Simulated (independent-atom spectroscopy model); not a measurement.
**RbTlS₂O₈: ion backscattering**

Material: RbTlS₂O₈, density 4.478 g/cm³ (from a DFT-relaxed cell). Simulated ion backscattering from a thin film (Rutherford cross sections with L'Ecuyer screening, mean atomic weights, no energy loss or resonances); ideal resolution, and atoms about as light as the ion give no peak.

Conditions: 2 MeV ⁴He ions, scattering angle 165°.

```csv
energy (keV),assignment,relative intensity,kinematic factor,cross section (b/sr)
732,O,7.0,0.3659,0.0757
1221,S,7.7,0.6105,0.332
1663,Rb,21.0,0.8317,1.82
1852,Tl,100.0,0.9259,8.64
```

Q: How do the shares of the listed intensity compare with the atomic fractions?

A: Tl: 73.7 % of the intensity, 8.3 % of the atoms; Rb: 15.5 % of the intensity, 8.3 % of the atoms; S: 5.7 % of the intensity, 16.7 % of the atoms; O: 5.2 % of the intensity, 66.7 % of the atoms. The Rutherford cross section grows roughly as Z².
